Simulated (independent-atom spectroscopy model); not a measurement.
Model calculation of the angle-resolved photoelectron peak ratio of a uniform film on a substrate, with effective attenuation lengths from TPP-2M inelastic mean free paths (nominal band gaps) corrected for elastic scattering by the single-scattering albedo, Dirac-Hartree-Slater cross sections, magic-angle geometry in the dipole approximation. Angles are from the surface normal. Film LiF (2.56 g/cm³) on MgO (3.58 g/cm³), photon energy 1253.6 eV, peaks F 1s (film) and O 1s (substrate).

Attenuation lengths: 2.23 nm for the film peak in the film, 2.72 nm for the substrate peak in the film and 1.59 nm in the substrate.

Question: The model is R = R∞·[1 − exp(−d/(L_f cos θ))]/exp(−d/(L_s cos θ)), with L_f and L_s the lengths of the film and substrate peaks in the film, and R∞ = 2.331 the ratio of the two bulk signals. How thick is the film?

```tsv
emission angle (°)	film/substrate ratio
0	87.9
10	93.0
20	111
30	155
40	270
```

Answer: d = 9.9 nm. At normal emission 1 − exp(−d/L_f) = 0.988 and exp(−d/L_s) = 0.0262, which gives R ≈ 87.9.
